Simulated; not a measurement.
Input and command of a plane-wave DFT calculation:

```yaml
crystal:
  lattice:
    - [4.1380242304, 0.0, 0.0]
    - [0.0, 4.1380242304, 0.0]
    - [0.0, 0.0, 5.8493879968]
  atoms:
    - { symbol: Al, position: [0.0, 0.0, 0.0] }
    - { symbol: In, position: [0.5, 0.5, 0.5] }
    - { symbol: Sb, position: [0.0, 0.5, 0.2330317749] }
    - { symbol: Sb, position: [0.5, 0.0, 0.7669682251] }
basis:
  ecutwfc: 500
kpoints:
  mp_grid: { grid: [6, 6, 4] }
hamiltonian:
  xc: r2scan
scf:
  occupations: { method: gaussian, width: 0.05 }
output:
  forces: true
  stress: true
  eigenvalues: true
```

```bash
dft run input.yaml --threads 2 --pin off --max-ram 5120MiB --backend cpu --events-out ev --progress --plain --runs-dir out
```

Processor: Arm Neoverse V1, 2 threads, on a host shared with other jobs.

Q: Estimate time, memory and problem size.

A: About 9.9 s on 2 threads of Arm Neoverse V1, with other jobs on the host, peak memory 0.54 GiB. It solves 28 bands at 30 k points (the mesh reduced by symmetry) with about 2509 plane waves, in 6 SCF iterations.
